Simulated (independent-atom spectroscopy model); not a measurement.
## Photoelectron survey of ZrSiIr

Material: ZrSiIr, density 10.741 g/cm³ (from a DFT-relaxed cell). Simulated survey. Each area is atoms × Dirac-Hartree-Slater cross section × dipole angular factor (unpolarised light) × TPP-2M mean free path, with flat transmission and tabulated elemental binding energies, so there are no chemical shifts. The TPP-2M gap parameter is set to 0, which shortens the paths if the solid is an insulator. Listed are full shells bound by more than 14 eV, with kinetic energy above 150 eV and area above 1 % of the strongest (a doublet is listed only if both partners pass the cuts on binding and kinetic energy, and then whole if its stronger partner passes 1 %); Auger lines and the 2s levels of N, O and F are left out, and shallow levels are bands in real solids.

Conditions: photon energy 1486.7 eV, 90° between source and analyser.

Peaks as binding energy (eV) (assignment, relative intensity): 27.1 (Zr 4p3/2, 7.9), 28.5 (Zr 4p1/2, 4.1), 48.0 (Ir 5p3/2, 11.2), 50.6 (Zr 4s, 4.4), 60.8 (Ir 4f7/2, 77.9), 63.0 (Ir 5p1/2, 4.8), 63.8 (Ir 4f5/2, 61.2), 95.2 (Ir 5s, 5.1), 99.2 (Si 2p3/2, 5.3), 99.8 (Si 2p1/2, 2.7), 149.7 (Si 2s, 11.0), 178.8 (Zr 3d5/2, 40.0), 181.1 (Zr 3d3/2, 27.6), 296.3 (Ir 4d5/2, 100.0), 311.9 (Ir 4d3/2, 67.0), 329.8 (Zr 3p3/2, 49.7), 343.5 (Zr 3p1/2, 25.2), 430.3 (Zr 3s, 20.5), 495.8 (Ir 4p3/2, 47.1), 577.8 (Ir 4p1/2, 16.8), 691.1 (Ir 4s, 14.7).

Q: How do the shares of the listed intensity compare with the atomic fractions?

A: Ir: 67.1 % of the intensity, 33.3 % of the atoms; Zr: 29.7 % of the intensity, 33.3 % of the atoms; Si: 3.1 % of the intensity, 33.3 % of the atoms. Subshell cross sections and mean free paths differ from peak to peak.
